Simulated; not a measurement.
Input file for the unnamed code:

Unnamed-code input:
```yaml
crystal:
  lattice:
    - [3.8940570206, 0.0, 0.0]
    - [0.0, 3.8940570206, 0.0]
    - [0.0, 0.0, 7.5785173211]
  atoms:
    - { symbol: Bi, position: [0.0, 0.5, 0.8342745748] }
    - { symbol: Bi, position: [0.5, 0.0, 0.1657254252] }
    - { symbol: Cl, position: [0.5, 0.0, 0.6552577974] }
    - { symbol: Cl, position: [0.0, 0.5, 0.3447422026] }
    - { symbol: O, position: [0.0, 0.0, 0.0] }
    - { symbol: O, position: [0.5, 0.5, 0.0] }
kpoints:
  mp_grid: { grid: [7, 7, 4] }
  band_path:
    path:
      - [[0.0, 0.0, 0.0], [0.0, 0.5, 0.0], [0.5, 0.5, 0.0], [0.0, 0.0, 0.0], [0.0, 0.0, 0.5], [0.0, 0.5, 0.5], [0.5, 0.5, 0.5], [0.0, 0.0, 0.5]]  # Γ-X-M-Γ-Z-R-A-Z
      - [[0.0, 0.5, 0.0], [0.0, 0.5, 0.5]]  # X-R
      - [[0.5, 0.5, 0.0], [0.5, 0.5, 0.5]]  # M-A
      - [VBM, CBM]
    npoints: 12
hamiltonian:
  xc: r2scan
  pseudopotentials: { kind: paw }
scf:
  n_extra_bands: 12
  convergence: { dr2_threshold: 0.0000000001 }
  occupations: { method: fixed }
checkpoint: { write: static.run }
output:
  forces: true
  stress: true
  eigenvalues: true
  cutoff_correction: 700 eV
  dos:
    e_range: [-15.0, 12.0]
    de: 0.05
    nscf_kmesh: { grid: [11, 11, 6] }
    projected: { site_lists: { cell: [Bi, Cl, O] } }
```

Output (shortened):

```
Pseudopotentials: kind: paw
Pseudopotential: Bi, paw, valence charge 15
Pseudopotential: Cl, paw, valence charge 7
Pseudopotential: O, paw, valence charge 6
Functional definition: r2SCAN
Crystal: 6 atoms, lattice volume = 114.918 Å³
Basis set: ecut = 500 eV, 2907 PW (Γ), exchange–correlation on 120×120×240 points (64 copies of the dense FFT grid, shifted against one another)
Bands: 40, of which v1, the nominal top of the filled ones, is band 28 counted from 1 (27 counted from 0)
Symmetry: 16 space group operations
Space group: P4/nmm (ITA 129), of the structure as read, at distance tolerance 4.9e-5 Å
k-points: 30 of 196
PAW frozen core: Bi, regenerated for the run's functional
PAW frozen core: Cl, regenerated for the run's functional
PAW frozen core: O, regenerated for the run's functional
Initial wavefunctions: pseudopotential atomic-orbital guess
Eigensolver: davidson
Functional: x = r2scan, c = r2scan; τ floored in thin density (d = 2e-4 eV/Å³)
SCF iter   1: F=—  HF=-28129.529244 eV  |F-HF|=—  |Δ(HF+E_count)|=         —  Δρ=7.12e-3  dr2=5.63e-2  dr2_τ=1.25e-1  ethr=1.77e-3  ⟨swp⟩=5.0  Hψ=4238  notcnv=0  defer=291
all-band conjugate gradients solve this SCF's bands
preconditioner: auto → Resta (q_TF=auto, 2.420 Å⁻¹)
SCF iter   2: F=—  HF=-28129.602642 eV  |F-HF|=—  |Δ(HF+E_count)|=   7.34e-2  Δρ=4.04e-3  dr2=1.03e-2  dr2_τ=1.78e-3  ethr=1.00e-4  ⟨swp⟩=2.0  Hψ=2041  notcnv=0  defer=299
SCF iter   3: F=—  HF=-28129.603026 eV  |F-HF|=—  |Δ(HF+E_count)|=   3.84e-4  Δρ=1.71e-3  dr2=2.80e-3  dr2_τ=1.89e-4  ethr=1.84e-5  ⟨swp⟩=3.0  Hψ=1650  notcnv=0  defer=300
SCF iter   4: F=—  HF=-28129.603025 eV  |F-HF|=—  |Δ(HF+E_count)|=   4.83e-7  Δρ=4.21e-4  dr2=2.51e-4  dr2_τ=1.70e-5  ethr=5.01e-6  ⟨swp⟩=2.0  Hψ=1509  notcnv=0  defer=300
SCF iter   5: F=—  HF=-28129.603005 eV  |F-HF|=—  |Δ(HF+E_count)|=   2.09e-5  Δρ=7.21e-5  dr2=3.54e-6  dr2_τ=4.00e-7  ethr=4.49e-7  ⟨swp⟩=2.2  Hψ=1326  notcnv=0  defer=296
SCF iter   6: F=—  HF=-28129.603027 eV  |F-HF|=—  |Δ(HF+E_count)|=   2.28e-5  Δρ=1.46e-5  dr2=1.72e-7  dr2_τ=1.42e-8  ethr=6.32e-9  ⟨swp⟩=2.0  Hψ=1797  notcnv=0  defer=180
SCF iter   7: F=—  HF=-28129.603028 eV  |F-HF|=—  |Δ(HF+E_count)|=   1.19e-7  Δρ=3.71e-6  dr2=1.71e-8  dr2_τ=1.15e-9  ethr=3.07e-10  ⟨swp⟩=2.0  Hψ=1857  notcnv=0  defer=180
SCF iter   8: F=—  HF=-28129.603028 eV  |F-HF|=—  |Δ(HF+E_count)|=   1.97e-9  Δρ=6.07e-7  dr2=4.20e-10  dr2_τ=3.22e-11  ethr=3.06e-11  ⟨swp⟩=3.0  Hψ=1880  notcnv=0  defer=180
SCF iter   9: F=-28129.603028 eV  HF=-28129.603028 eV  |F-HF|=3.64e-11  |Δ(HF+E_count)|=  2.47e-10  Δρ=2.02e-7  dr2=6.11e-11  dr2_τ=6.34e-12  ethr=1.00e-12  ⟨swp⟩=14.4  Hψ=8054  notcnv=0
SCF 1 converged in 9 iterations: F = -28129.603028 eV  dr2 = 6.11e-11
NSCF: frozen V_eff on 40 k-points
NSCF: frozen V_eff on 40 k-points
NSCF: frozen V_eff on 40 k-points
NSCF: frozen V_eff on 40 k-points
NSCF: frozen V_eff on 6 k-points
NSCF: frozen V_eff on 7 k-points
NSCF: frozen V_eff on 16 k-points
NSCF: frozen V_eff on 16 k-points
NSCF: frozen V_eff on 16 k-points
NSCF: frozen V_eff on 16 k-points
NSCF: frozen V_eff on 124 k-points
NSCF: frozen V_eff on 84 k-points
SCF converged after 9 iterations
Free energy (F): -28129.603028 eV
Harris-Foulkes:  -28129.603028 eV  (|F-HF|=3.64e-11)
Internal energy: -28129.603028 eV  (E = F + TS)
E sigma→0 (E₀):  -28129.603028 eV
Estimated correction to a cutoff of 700 eV: -0.011314 eV
Fermi energy:    7.120165 eV
--- Per-component energies (eV) ---
  E_band       = -264.661720
  E_kinetic    = 1274.194548
  E_local      = -5014.584604  (includes V_loc(G=0)·N_el)
  E_nonlocal   = 1283.513333
  E_hartree    = 1797.909263
  E_xc         = -639.689856
  E_vxc        = -795.841826  (∫ρ·V_xc dr)
  E_paw        = -23029.659836  (= ΣΔE_a)
  E_vpaw       = -656.018006  (= ΣTr[D̂ρ^β])
  E_aug_tail   = 0.001332  (compensation charges beyond the density's cutoff)
  E_vtau       = 48.254959  (kinetic-family band-sum trace: ∫τ·v_τ [+ j·A + Jᵃ·Aᵃ] dr)
  E_ewald      = -3802.701608
  E_core_change = 1.414399  (= ΣΔE_core)
  E_smearing   =  0.000000  (= −TS)
  E_closure    = 0.000000  (closes the sum)
  Σ components = -28129.603028   (vs F -28129.603028, Δ=0.00e0)
  [band-id]    e_kinetic+e_local+e_nonlocal+2·e_hartree+e_vxc+e_vpaw+e_augmentation_tail+e_vtau = -264.661736   (vs E_band -264.661720, Δ=-1.60e-5)
--- Forces (eV/Å), atoms counted from 1 ---
  atom   1  Bi     0.00000000     0.00000000    -0.00315035
  atom   2  Bi     0.00000000     0.00000000     0.00315035
  atom   3  Cl     0.00000000     0.00000000     0.00359904
  atom   4  Cl     0.00000000     0.00000000    -0.00359904
  atom   5  O      0.00000000     0.00000000     0.00000000
  atom   6  O      0.00000000     0.00000000     0.00000000
  max |Σ_I F_I| component: 0.00e0 eV/Å
--- Stress (GPa, compression-positive) ---
       -0.014288       0.000000       0.000000
        0.000000      -0.014288       0.000000
        0.000000       0.000000      -0.007374
  P = ⅓ Tr σ = -0.0120 GPa (-0.120 kbar)
  The stress holds the Pulay correction. Without it, at fixed plane waves, as pw.x and ABINIT print it: P = -0.0586 GPa
  The stress includes an estimate of the error left by incomplete SCF convergence (largest component 0.0001 GPa).
--- Band table (eV; the first three rows and the last of 30) ---
  k-point 0: bands = ["-15.6550", "-15.4120", "-15.4093", "-15.4093", "-15.4003", "-15.3686", "-15.3567", "-15.3391", "-15.3391", "-15.3304", "-12.3352", "-9.8312", "-7.0938", "-6.8782", "-2.2679", "0.2223", "2.4960", "2.4960", "5.2545", "5.3284", "5.4907", "5.4907", "5.7297", "5.7297", "5.9653", "5.9653", "6.2559", "6.2813", "10.5141", "11.1579", "12.9435", "12.9435", "14.8354", "14.8354", "15.1431", "16.8240", "17.1028", "17.7971", "20.0176", "20.0176"]
  k-point 1: bands = ["-15.6550", "-15.4120", "-15.4092", "-15.4092", "-15.4003", "-15.3686", "-15.3567", "-15.3391", "-15.3391", "-15.3304", "-12.3341", "-9.8312", "-7.1971", "-6.7706", "-2.2344", "0.1429", "2.5059", "2.5059", "5.1338", "5.3280", "5.3435", "5.3435", "5.7330", "5.7330", "6.1146", "6.1146", "6.4210", "6.4891", "10.3091", "10.8557", "12.9349", "12.9349", "14.7941", "14.7941", "15.2900", "16.5572", "17.6365", "18.4585", "20.0929", "20.0929"]
  k-point 2: bands = ["-15.6549", "-15.4120", "-15.4092", "-15.4092", "-15.4002", "-15.3686", "-15.3567", "-15.3392", "-15.3392", "-15.3304", "-12.3331", "-9.8312", "-7.2634", "-6.7000", "-2.1989", "0.0626", "2.5159", "2.5159", "5.0408", "5.2392", "5.2392", "5.3276", "5.7340", "5.7340", "6.2233", "6.2233", "6.5975", "6.6796", "10.1144", "10.5459", "12.9261", "12.9261", "14.7534", "14.7534", "15.5213", "16.2162", "18.5233", "19.2498", "20.0943", "20.1759"]
  k-point 29: bands = ["-15.6296", "-15.6199", "-15.3920", "-15.3902", "-15.3453", "-15.3444", "-15.3427", "-15.3409", "-15.3391", "-15.3361", "-10.7314", "-10.5903", "-6.5471", "-6.5190", "-2.7740", "-2.6214", "2.4292", "2.6119", "3.9013", "4.5585", "4.7356", "5.1242", "5.1888", "5.3707", "5.9260", "5.9938", "6.1804", "6.3056", "11.6926", "12.1542", "13.4099", "13.7207", "14.1222", "14.2459", "17.9870", "18.3327", "18.8610", "18.9170", "20.5022", "21.0345"]
  band table: 40 of 40 bands, residual norms ≤ 1.0e-3 eV
```

Cost: around 110 core-seconds (rough) on shared cores.

The workflow started from a Materials Project entry (that database holds measured and hypothetical structures alike); the Crystallography Open Database files this formula in space group No. 129, but the cells were not matched. Its standing as an ambient phase is unchecked. The cell was relaxed with r²SCAN under the symmetry of its start; whether a distortion lowers the energy is not shown. A crystal of weakly bound layers computed without a dispersion correction: the cell and the soft elastic constants depend strongly on that. Scalar-relativistic: spin–orbit coupling is off unless named, which matters more the heavier the elements.

Potentials: the later of the program's two PAW sets.

The unnamed code is a plane-wave DFT program.
